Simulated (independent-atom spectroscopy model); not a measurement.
## SeOF₂: ion backscattering

Material: SeOF₂, density 3.358 g/cm³ (from a cell in the Crystallography Open Database). Calculated for a thin film: kinematic factor at the mean atomic weight, Rutherford cross section in the laboratory frame with L'Ecuyer screening, area = atoms × cross section. Energy loss, isotope splitting and nuclear resonances are left out, resolution is ideal, and atoms about as light as the ion give no peak.

Conditions: 2.3 MeV ⁴He ions, scattering angle 160°.

```
energy (keV)  assignment  relative intensity  kinematic factor  cross section (b/sr)
         853           O                 4.9            0.3708                0.0590
        1003           F                13.0            0.4360                0.0774
        1889          Se               100.0            0.8214                  1.19
```

Question: How do the shares of the listed intensity compare with the atomic fractions?

Answer: Se: 84.8 % of the intensity, 25.0 % of the atoms; F: 11.0 % of the intensity, 50.0 % of the atoms; O: 4.2 % of the intensity, 25.0 % of the atoms. The Rutherford cross section grows roughly as Z².
